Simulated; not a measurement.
ZnS (wurtzite, P6_3mc) under volume change, DFT-PBEsol with PAW potentials, shape and atoms relaxed at each volume.

| V (Å³/atom) | E − E(relaxed) (meV/atom) | P (GPa) | gap on the k-mesh (eV) |
|---|---|---|---|
| 17.496 | (withheld) | (withheld) | (withheld) |
| 18.073 | 19.0 | 5.57 | 2.42 |
| 18.650 | 4.5 | 2.57 | 2.29 |
| 19.226 | 0.0 | 0.01 | 2.15 |
| 19.803 | 4.0 | -2.17 | 2.02 |
| 20.380 | (withheld) | (withheld) | (withheld) |
| 20.957 | 32.6 | -5.58 | 1.78 |

### Question
Fill in the missing entries.

### Answer

- 20.380, E − E(relaxed) (meV/atom): 15.2
- 20.380, P (GPa): -4.01
- 20.380, gap on the k-mesh (eV): 1.90
- 17.496, E − E(relaxed) (meV/atom): 45.3
- 17.496, P (GPa): 9.12
- 17.496, gap on the k-mesh (eV): 2.56

### Question
What does a third-order Birch–Murnaghan fit give for V₀, B₀ and B′?

### Answer
V₀ = 19.23 Å³/atom, B₀ = 78.4 GPa, B′ = 4.4.

### Question
How does the gap respond to pressure near equilibrium?

### Answer
dE_g/d ln V ≈ -4.3 eV, so dE_g/dP = −(dE_g/d ln V)/B₀ ≈ 55 meV/GPa (for the gap sampled on this mesh).

Symmetry was held in the PBEsol relaxation.

Potentials: the earlier of the program's two PAW sets. The files were generated under PBE; for other functionals the program regenerates the frozen cores, and for LDA and PBEsol the local potential too.
